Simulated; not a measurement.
Computed properties of TePb

TePb:
```
TePb
1.0
    7.96421     0.00000     0.00000
    0.00000     4.57196     0.00000
    0.00000     0.00000     7.91295
Te Pb
4 4
Direct
  0.24995   0.75000   0.08354
  0.75005   0.25000   0.91646
  0.25005   0.25000   0.58354
  0.74995   0.75000   0.41646
  0.00001   0.75000   0.75001
  0.99999   0.25000   0.24999
  0.49999   0.25000   0.25001
  0.50001   0.75000   0.74999
```

Space group P6_3/mmc (No. 194), NiAs type; conventional cell a = b = 4.569 Å, c = 7.964 Å, α = β = 90.00°, γ = 120.00°.

Method: DFT-PBE with PAW potentials. Geometry: relaxed at this level of theory. Other levels are named where they apply.

**Cell and energy**

* **Volume per atom**: 36.02 Å³
* **Density**: 7.72 g/cm³
* **Formation energy from the elements (no fitted shifts)**: -370 meV/atom

**Electronic structure**

Band gap: 0.09 eV (indirect)
Valence-band maximum: on the Y–Γ line, 33 % of the way from Y
Conduction-band minimum: at Γ
Smallest direct gap on the standard path: 0.22 eV
Electron effective mass: 0.041, 0.089, 0.089 mₑ (principal values)
Hole effective mass: 0.16, 0.42, 0.42 mₑ (principal values)

The workflow started from a Materials Project entry (that database holds measured and hypothetical structures alike); the Crystallography Open Database copy checked does not list it. It is not the phase usual at ambient conditions (space group No. 225). The cell was relaxed with PBE under the symmetry of its start; whether a distortion lowers the energy is not shown. Point labels and valley counts follow the cell and symmetry of the run, lower than the named group. The references are the lowest solids computed at this level, not always the standard phases. Spin–orbit coupling is left out wherever it is not named.

Potentials: the later of the program's two PAW sets.
